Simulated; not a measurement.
With plane-wave PAW r²SCAN+D4, BN in the hexagonal phase (P6_3/mmc; B on 2b, N on 2d) relaxes to a = 2.497 Å, c = 6.662 Å. B has 3 nearest neighbours from 1.44 Å (trigonal planar); N has 3 nearest neighbours from 1.44 Å (trigonal planar). Against the elements it lies at -1.38 eV/atom, with no fitted shifts.

It is gapped at this level: 4.22 eV (smallest direct gap 4.24 eV). The screened hybrid HSE06 puts the gap at 4.95 eV. The electron mass is 0.50, 0.50, 0.75 mₑ (principal values).

An equation-of-state fit gives a bulk modulus of 30.8 GPa. The relaxed-ion elastic constants in GPa are C11 = 917, C12 = 202, C13 = -4.0, C33 = 33.2, C44 = 3.4. Perturbation theory gives ε∞ = 4.51 (xx = yy), 2.58 (zz). Letting the ions move raises it to ε0 = 6.26 (xx = yy), 2.95 (zz). Born charges are B +2.05, N -2.05 e. The phonon dispersion is stable (no imaginary branch). Without the LO–TO term the highest mode at Γ lies at 171.1 meV. Bader charges are B +2.30, N -2.30 e.

The first step of the workflow began from a Materials Project structure, measured or hypothetical. Its sites differ from those of the usual phase in this space group: another stacking or structure type. The cell was relaxed with r²SCAN+D4 under the symmetry of its start. The references are the lowest solids computed at this level, not always the standard phases (solids in place of the gases).

Potentials: the earlier of the program's two PAW sets. The files were generated under PBE; for other functionals the program regenerates the frozen cores, and for LDA and PBEsol the local potential too.
